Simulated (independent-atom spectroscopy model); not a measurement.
Peak areas are calculated for a homogeneous solid (computed cross sections, dipole angular factors, TPP-2M paths, tabulated binding energies of the elements, no chemical shifts). The TPP-2M gap parameter is 0.4 eV. At this photon energy non-dipole terms are ignored and TPP-2M is extrapolated. Listed are full shells bound by more than 14 eV, with kinetic energy above 150 eV and area above 1 % of the strongest (a doublet is listed only if both partners pass the cuts on binding and kinetic energy, and then whole if its stronger partner passes 1 %); Auger lines and the 2s levels of N, O and F are left out, and shallow levels are bands in real solids. Conditions: photon energy 9251.7 eV, 54.7° between source and analyser; density 7.6 g/cm³.

Problem. Which composition gives this spectrum?

```tsv
binding energy (eV)	relative intensity
18.1	2.7
20.7	2.2
83.3	6.1
106.4	3.8
136.9	2.5
141.7	2.1
147.0	3.6
230.9	2.3
412.2	21.8
434.3	16.9
643.5	31.2
761.9	18.1
891.8	15.2
2472.0	26.9
2484.0	85.2
2586.0	64.7
3066.0	100.0
3554.0	52.7
3851.0	37.5
```

In this model the signal per atom, relative to the largest, is 1.00 for the peak at 3066.0, 0.269 for the peak at 2472.0.

A. PbS₂
B. Pb₃S
C. PbS
D. Pb₂S

Solution. C. Assignments: 18.1 Pb 5d5/2, 20.7 Pb 5d3/2, 83.3 Pb 5p3/2, 106.4 Pb 5p1/2, 136.9 Pb 4f7/2, 141.7 Pb 4f5/2, 147.0 Pb 5s, 230.9 S 2s, 412.2 Pb 4d5/2, 434.3 Pb 4d3/2, 643.5 Pb 4p3/2, 761.9 Pb 4p1/2, 891.8 Pb 4s, 2472.0 S 1s, 2484.0 Pb 3d5/2, 2586.0 Pb 3d3/2, 3066.0 Pb 3p3/2, 3554.0 Pb 3p1/2, 3851.0 Pb 3s. Intensity over signal per atom gives Pb 100.0/1.00 ≈ 100, S 26.9/0.269 ≈ 100, in the ratio 1 : 1.
